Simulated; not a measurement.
## Li2SnF6 in 6 trial structures

Li2SnF6 was placed in 6 structures, taken from a database of computed structures, borrowed from other compounds or built from prototypes, and relaxed with PBEsol and then r2SCAN+rVV10 in a PAW code, symmetry kept. Energies are static, from a final single point; gaps are the least over its mesh and special points. Computed values for non-magnetic cells; some structures come from databases, others from prototypes and may be hypothetical.

```csv
start,ends in,volume (Å³/atom),"energy, r2SCAN+rVV10 (meV/atom)","gap, r2SCAN+rVV10 (eV)",shaken (PBEsol)
Ba2SrI6 type (No. 189),P-62m,9.50,172,4.47,not tested
Cs2NiF6 type (No. 225),Fm-3m,13.23,396,5.93,not tested
K2ReF6 type (No. 164),P-3m1,16.10,139,6.44,not tested
database cell P-31m (9 atoms),P-31m,10.45,0,6.33,not tested
K2TiF6 type (No. 164),P-3m1,16.10,139,6.44,not tested
Cs2SnI6 type (No. 225),Fm-3m,13.24,396,5.93,not tested
```
Energies count from the lowest cell; the last column tells what a randomly displaced small cell does when relaxed without symmetry, which tests only the distortions that fit it.

Of the symmetric cells the lowest is the one started from database cell P-31m (9 atoms), which ends in P-31m (No. 162), 139 meV an atom below the next (K2ReF6 type (No. 164)). Other structures, not tried here, could lie lower.

The start from K2TiF6 type (No. 164) relaxes into the same structure as K2ReF6 type (No. 164). The start from Cs2SnI6 type (No. 225) relaxes into the same structure as Cs2NiF6 type (No. 225).

The cells in order of energy (the first three):
- database cell P-31m (9 atoms): P-31m, 10.45 Å³ an atom. Li has 6 F at 1.99 Å; Sn has 6 F at 1.98 Å; F has 1 Sn at 1.98 Å and 2 Li at 1.99 Å.
- K2ReF6 type (No. 164): P-3m1, 16.10 Å³ an atom. Li has 3 F at 1.78 Å; Sn has 6 F at 1.97 Å; F has 1 Li at 1.78 Å and 1 Sn at 1.97 Å.
- Ba2SrI6 type (No. 189): P-62m, 9.50 Å³ an atom. Around Li lie 3 F at 1.98 Å; around Sn lie 9 F at 1.99–2.24 Å; around F lie 1 Sn at 1.99 Å; around F lie 2 Li at 1.98 Å and 2 Sn at 2.24 Å.

The lowest symmetric cell:
```
Li Sn F
1.0
     4.89263    0.00000    0.00000
    -2.44632    4.23714    0.00000
     0.00000    0.00000    4.53508
Li Sn F
2 1 6
Direct
  0.66667 0.33333 0.50000
  0.33333 0.66667 0.50000
  0.00000 0.00000 0.00000
  0.32881 0.32881 0.25384
  0.67119 0.67119 0.74616
  0.67119 0.00000 0.25384
  0.32881 0.00000 0.74616
  0.00000 0.67119 0.25384
  0.00000 0.32881 0.74616
```

The runs are scalar-relativistic, without spin-orbit coupling.

For some runs the program warns that the potential is rough where the density is thin, which bears on the empty states there.

Wall times with 9 atoms in the input: r2SCAN+rVV10 single point (6 runs), 5.5 to 19 s each; PBEsol relaxation (6 runs), 13 s to 3 min each; r2SCAN+rVV10 relaxation (6 runs), 17 to 81 s each. They ran on 4 threads of Arm Neoverse V1 or Arm Neoverse V2. Launch command: `dft run input.yaml --threads 4 --pin off --max-ram 4608MiB --backend cpu --events-out ev --progress --plain --runs-dir out`. Each time covers all that its run computed. The hosts were shared, and the program was a development build.
